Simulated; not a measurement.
LuAlN2 in space group P3m1 (No. 156; Lu on 1b, N on 1b, Al on 1c, N on 1c) under volume change, plane-wave PAW PBEsol, shape and atoms relaxed at each volume.

| V (Å³/atom) | E − E(relaxed) (meV/atom) | P (GPa) | gap on the k-mesh (eV) |
|---|---|---|---|
| 12.158 | 59.1 | 16.99 | 2.43 |
| 12.558 | 24.9 | 10.47 | 2.33 |
| 12.959 | 5.9 | 4.84 | 2.22 |
| 13.360 | 0.0 | 0.00 | 2.13 |
| 13.761 | 5.3 | -4.18 | 2.03 |
| 14.162 | 20.4 | -7.79 | 1.93 |
| 14.562 | 43.9 | -10.90 | 1.83 |

**Question.** What does a third-order Birch–Murnaghan fit give for V₀, B₀ and B′?

**Answer.** V₀ = 13.36 Å³/atom, B₀ = 150 GPa, B′ = 3.9.

**Question.** How does the gap respond to pressure near equilibrium?

**Answer.** dE_g/d ln V ≈ -3.3 eV, so dE_g/dP = −(dE_g/d ln V)/B₀ ≈ 22 meV/GPa (for the gap sampled on this mesh).

The start of the workflow was typed in or built on a structure type; neither database checked (COD, Materials Project) lists it. Its standing as an ambient phase is unchecked. The PBEsol relaxation kept the symmetry of its start; its stability against distortions is not shown here. Spin–orbit coupling is left out wherever it is not named.

Potentials: the earlier of the program's two PAW sets. The files were generated under PBE; for other functionals the program regenerates the frozen cores, and for LDA and PBEsol the local potential too.
